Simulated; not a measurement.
An input:

Input:
```yaml
crystal:
  lattice:
    - [-1.9573607129, 1.9573607129, 1.9573607129]
    - [1.9573607129, -1.9573607129, 1.9573607129]
    - [1.9573607129, 1.9573607129, -1.9573607129]
  atoms:
    - { symbol: Tl, position: [0.0, 0.0, 0.0] }
kpoints:
  mp_grid: { grid: [15, 15, 15] }
hamiltonian:
  xc: r2scan
  pseudopotentials: { kind: paw }
scf:
  occupations: { method: gaussian, width: 0.1 }
relax:
  f_tol: 0.01
  max_steps: 60
  cell: { stress_tol: 0.008 }
output: { eigenvalues: true }
```

Problem. How many symmetry operations and irreducible k-points will the run report?

Solution. 48 operations, 120 of 3375 k-points.

Problem. With a cutoff of 500 eV, how many plane waves at Γ?

Solution. 767.

It took roughly 26 core-seconds on shared server cores.

Space group Im-3m (bcc (W type)). This is a known high-temperature phase of the composition, computed here at zero pressure and temperature. The cell was relaxed with r²SCAN under the symmetry of its start; its stability against distortions is not shown here. Spin–orbit coupling is left out wherever it is not named.

Potentials: the later of the program's two PAW sets.

The program is a plane-wave DFT code.
